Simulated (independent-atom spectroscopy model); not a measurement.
Calculated thin-foil intensities (RBEB ionisation, xraylib yields and rates) for an ideal detector. Only a fixed set of main lines is modelled (Kα, Kβ; from Sc Lℓ, Lη, Lα, Lβ1-4,6,15, Lγ1-3; from Gd Mα and Mβ, which are rough), and Siegbahn partners within 80 eV are merged at their weighted mean. Lines under 0.5 % are left out. Conditions: 300 keV beam, spectrum up to 10 keV.

Q: Every element of the compound shows at least one peak. Which elements are present, and in what ratio?

```csv
energy (keV),relative intensity
0.525,100.0
1.291,21.9
1.328,8.3
3.086,63.2
3.240,37.8
3.954,2.4
4.331,0.78
4.465,62.7
4.827,28.0
4.897,11.1
4.994,0.54
5.157,9.9
5.531,4.5
5.743,1.4
5.804,2.5
6.491,33.3
7.204,2.8
7.248,14.7
7.370,3.9
7.636,5.6
8.426,2.6
8.737,1.7
```

In this model the signal per atom, relative to the largest, is 0.264 for the peak at 0.525, 0.527 for the peak at 6.491, 1.00 for the peak at 3.086, 0.496 for the peak at 4.465.

A: Ba₂DyPaO₆. Assignments: 0.525 O Kα1,2, 1.291 Dy Mα1,2, 1.328 Dy Mβ, 3.086 Pa Mα1,2, 3.240 Pa Mβ, 3.954 Ba Lℓ, 4.331 Ba Lη, 4.465 Ba Lα1,2, 4.827 Ba Lβ1, 4.897 Ba Lβ3,4, 4.994 Ba Lβ6, 5.157 Ba Lβ2,15, 5.531 Ba Lγ1, 5.743 Dy Lℓ, 5.804 Ba Lγ2,3, 6.491 Dy Lα1,2, 7.204 Dy Lβ4, 7.248 Dy Lβ1, 7.370 Dy Lβ3, 7.636 Dy Lβ2,15, 8.426 Dy Lγ1, 8.737 Dy Lγ2,3. Intensity over signal per atom gives O 100.0/0.264 ≈ 380, Dy 33.3/0.527 ≈ 63, Pa 63.2/1.00 ≈ 63, Ba 62.7/0.496 ≈ 130, in the ratio 6 : 1 : 1 : 2.
